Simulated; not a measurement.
Mg2Ge:
```
CELL_PARAMETERS angstrom
      0.00000     3.18430     3.18430
      3.18430     0.00000     3.18430
      3.18430     3.18430     0.00000
ATOMIC_POSITIONS crystal
  Mg 0.75000 0.75000 0.75000
  Mg 0.25000 0.25000 0.25000
  Ge 0.00000 0.00000 0.00000
```

Relaxed with r²SCAN. Special points in fractions of this cell's reciprocal vectors: Γ (0.000, 0.000, 0.000); X (0.500, 0.000, 0.500); U (0.625, 0.250, 0.625); K (0.375, 0.375, 0.750); L (0.500, 0.500, 0.500); W (0.500, 0.250, 0.750).

List the band energies nearest the valence-band maximum at these points for r²SCAN (plane waves, PAW).

In eV from the valence-band maximum; about four levels below and three above (degenerate sets whole), none deeper than 8.9 eV; points with the same levels are listed once.

| k | below | above |
|---|---|---|
| Γ | 0.00 0.00 0.00 | 1.66 3.18 3.18 3.18 |
| X | -8.37 -4.62 -2.09 -2.09 | 0.44 1.00 8.68 8.68 |
| U | -8.40 -4.17 -3.58 -1.74 | 1.08 3.58 6.64 |
| L | -8.86 -4.97 -0.76 -0.76 | 1.56 3.11 3.11 |
| W | -8.34 -3.74 -3.74 -2.76 | 3.12 4.24 4.30 4.30 |

Space group Fm-3m (anti-fluorite). The cell was relaxed with r²SCAN under the symmetry of its start. Scalar-relativistic: spin–orbit coupling is off unless named, which matters more the heavier the elements.

Potentials: the earlier of the program's two PAW sets.
